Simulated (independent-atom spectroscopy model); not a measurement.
## X-ray fluorescence of CeSiCu

Material: CeSiCu, density 6.276 g/cm³ (from a cell in the Crystallography Open Database). Calculated with the Sherman equation for a thick sample under monochromatic light: primary fluorescence only, ideal detector. Only a fixed set of main lines is modelled (Kα, Kβ; from Sc Lℓ, Lη, Lα, Lβ1-4,6,15, Lγ1-3; from Gd Mα and Mβ, which are rough), and Siegbahn partners within 80 eV are merged at their weighted mean. Lines under 1 keV or 0.3 % are left out.

Conditions: 59.54 keV photons, incidence 90°, take-off 30° from the surface.

| energy (keV) | assignment | relative intensity | depth (μm) |
| --- | --- | --- | --- |
| 4.838 | Ce Lα1,2 | 0.46 | 2.9 |
| 5.263 | Ce Lβ1 | 0.30 | 3.6 |
| 34.279 | Ce Kα2 | 53.3 | 79 |
| 34.720 | Ce Kα1 | 100.0 | 81 |
| 39.170 | Ce Kβ3 | 12.5 | 100 |
| 39.258 | Ce Kβ1 | 24.4 | 100 |
| 40.230 | Ce Kβ2 | 8.4 | 100 |

The depth is the 1/e sampling depth of each line in this geometry.

No peak is listed for Si, Cu: its lines are not excited, lie outside the range or fall under the cut.
